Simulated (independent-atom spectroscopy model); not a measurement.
# X-ray reflectivity of ZrO₂ / MoS₂ / Sn / Co / GaAs

Model calculation of the specular X-ray reflectivity by Parratt recursion with Névot-Croce roughness and Henke factors; no beam divergence or background; θ is the grazing angle of incidence, not 2θ. Photon energy 8047.8 eV; layers from the top.

| layer | density (g/cm³) | thickness (nm) | roughness of its top (nm) |
| --- | --- | --- | --- |
| ZrO₂ | 4.92 | 14.7 | 0.17 |
| MoS₂ | 4.67 | 8.77 | 0.4 |
| Sn | 6.91 | 26.4 | 0.6 |
| Co | 8.41 | 4.14 | 0.68 |
| GaAs | 5.32 | substrate | 0.35 |

```tsv
θ (°)	log₁₀ R
0.07	-0.01
0.09	-0.01
0.11	-0.01
0.13	-0.02
0.15	-0.02
0.17	-0.02
0.19	-0.03
0.21	-0.03
0.23	-0.04
0.25	-0.05
0.27	-0.07
0.29	-0.10
0.31	-0.21
0.33	-1.24
0.35	-0.63
0.37	-0.75
0.39	-1.00
0.41	-1.92
0.43	-1.70
0.45	-1.66
0.47	-1.70
0.49	-1.35
0.51	-1.54
0.53	-2.39
0.55	-2.08
0.57	-2.09
0.59	-3.13
0.61	-2.13
0.63	-1.86
0.65	-2.15
0.67	-2.80
0.69	-2.36
0.71	-2.35
0.73	-3.18
0.75	-2.98
0.77	-2.39
0.79	-2.48
0.81	-2.96
0.83	-2.76
0.85	-2.54
```

The reflectivity stays below one half from 0.33° on. Away from its ends the grid shows 8 minima deeper than 0.02 in log₁₀ R, and log₁₀ R is -2.5 at 0.85°.
